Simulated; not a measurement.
# PtS-type AcSe

Method: PBEsol, scalar-relativistic; no spin polarisation; PAW, 600 eV, 8×8×4 k-mesh, Gaussian smearing of 0.05 eV; PAW files: the program's generated set soft_2.

```
Ac Se
1.0
     4.60185    0.00000    0.00000
     0.00000    4.60185    0.00000
     0.00000    0.00000    7.83507
Ac Se
2 2
Cartesian
  0.0000 2.3009 0.0000
  2.3009 0.0000 3.9175
  0.0000 0.0000 1.9588
  0.0000 0.0000 5.8763
```

The structure was built from a prototype; whether the compound forms in it isn't claimed.

Path: Γ–X–M–Γ–Z–R–A–Z | X–R | M–A, with Γ = (0.000, 0.000, 0.000), X = (0.000, 0.500, 0.000), M = (0.500, 0.500, 0.000), Z = (0.000, 0.000, 0.500), R = (0.000, 0.500, 0.500), A = (0.500, 0.500, 0.500) in reciprocal vectors of the calculation's cell.

Question: Is it a metal or an insulator, and if it has a gap, where are the band edges on this path?

Answer: A metal: bands cross the Fermi level.

Levels between -4 and 2 eV from the Fermi level at the path's named points:
| point | below E_F (eV) | above E_F (eV) |
| --- | --- | --- |
| Γ | -3.99 -3.99 -2.79 -2.79 -2.51 -1.89 -0.63 | 0.28 1.59 1.95 |
| X | -3.83 -3.36 -3.03 -3.01 -0.49 | 0.76 1.40 1.47 1.66 1.90 |
| M | -3.54 -3.11 -2.96 -2.96 -0.70 | 0.64 0.64 1.18 |
| Z | -3.94 -3.94 -2.85 -2.85 -1.22 -1.22 | 0.80 0.80 |
| R | -3.33 -2.91 -2.63 -0.51 | 1.05 1.13 1.68 1.71 1.86 |
| A | -3.64 -3.64 -3.30 -3.30 -0.03 -0.03 | 1.24 1.24 |

A formal count (Ac³⁺, Se²⁻) leaves 1 electron a formula unit beyond the anions' closed shells. It goes into the bands above the anion p states, which fits the metal found.

Scalar-relativistic only: spin–orbit splittings of the heavy atoms' levels are missing.
